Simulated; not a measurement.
LaWN$_{3}$:
Space group R3c, hexagonal axes (No. 161); a = 5.6476 Å, b = 5.6476 Å, c = 13.7300 Å, α = 90.00°, β = 90.00°, γ = 120.00°

| atom | site | symmetry | x | y | z |
|---|---|---|---|---|---|
| La | 6a | 3. | 0.0000 | 0.0000 | 0.0368 |
| W | 6a | 3. | 0.0000 | 0.0000 | 0.2855 |
| N | 18b | 1 | 0.0026 | 0.5528 | 0.0531 |
(The calculation used a cell of 10 atoms; values per cell refer to that cell.)

Relaxed with PBEsol.

Question: Decompose the optical modes at the zone centre into irreducible representations, and say which are infrared and Raman allowed.

Answer: Point group 3m: Γ_opt = 4A1 + 5A2 + 9E. Infrared: A1, E. Raman: A1, E.

Question: Assign frequencies (DFPT, the unnamed program at the PBEsol level (PAW); without the LO–TO term).

Answer: E 86, A2 128, A1 132, E 133, E 143, E 197, A2 235, E 241, A1 255, A1 300, A2 323, E 329, A2 478, E 484, E 655, E 704, A1 715, A2 973 cm⁻¹.

The first step of the workflow began from a Materials Project structure, measured or hypothetical; the Crystallography Open Database copy checked does not list it. Whether it is the stable phase at ambient conditions was not checked. The PBEsol relaxation kept the symmetry of its start; phonons on a q-mesh show no instability. The run is not spin-polarised. Spin–orbit coupling is left out wherever it is not named.

Potentials: the later of the program's two PAW sets.
